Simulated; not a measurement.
LaN:
```cif
data_La4N4
_chemical_formula_sum 'La4 N4'
_space_group_name_H-M_alt 'Pnma'
_space_group_IT_number 62
_space_group_name_Hall '-P 2ac 2n'
_cell_length_a 10.62890
_cell_length_b 3.75992
_cell_length_c 3.75725
_cell_angle_alpha 90.000
_cell_angle_beta 90.000
_cell_angle_gamma 90.000
loop_
_space_group_symop_operation_xyz
  'x, y, z'
  '-x, -y, -z'
  '-x+1/2, -y, z+1/2'
  'x+1/2, y, -z+1/2'
  'x+1/2, -y+1/2, -z+1/2'
  '-x+1/2, y+1/2, z+1/2'
  '-x, y+1/2, -z'
  'x, -y+1/2, z'
loop_
_atom_site_label
_atom_site_type_symbol
_atom_site_symmetry_multiplicity
_atom_site_Wyckoff_symbol
_atom_site_fract_x
_atom_site_fract_y
_atom_site_fract_z
_atom_site_occupancy
La1 La 4 c 0.12385 0.25000 0.26061 1
N1 N 4 c 0.37963 0.25000 0.22525 1
```

Relaxed at zero pressure with the unnamed program at the PBE level (PAW).

Question: The volume is lowered by 3 % and shape and atoms relax at that volume. What pressure results, and how do the axes share the change?

Answer: 3.7 GPa; a -0.8 %, b -1.1 %, c -1.1 %; the energy rises by 6 meV/atom.

Question: The gap sampled on the k-mesh is 0.24 eV before. And after?

Answer: 0.08 eV.

Question: Give the new structure.

Answer: 
Space group Pnma (No. 62); a = 10.5397 Å, b = 3.7187 Å, c = 3.7161 Å, α = β = γ = 90.00°

```tsv
atom	site	symmetry	x	y	z
La	4c	.m.	0.1239	0.2500	0.2564
N	4c	.m.	0.3802	0.2500	0.2329
```

The phase is kept; no other phase was compared at this pressure.

The start of the workflow was typed in or built on a structure type; neither database checked (COD, Materials Project) lists it. COD files the formula under space group No. 225, so this cell is another polymorph or a model. Whether it is the stable phase at ambient conditions was not checked. The cell was relaxed with PBE under the symmetry of its start; whether a distortion lowers the energy is not shown. Spin–orbit coupling is left out wherever it is not named.

Potentials: the later of the program's two PAW sets.
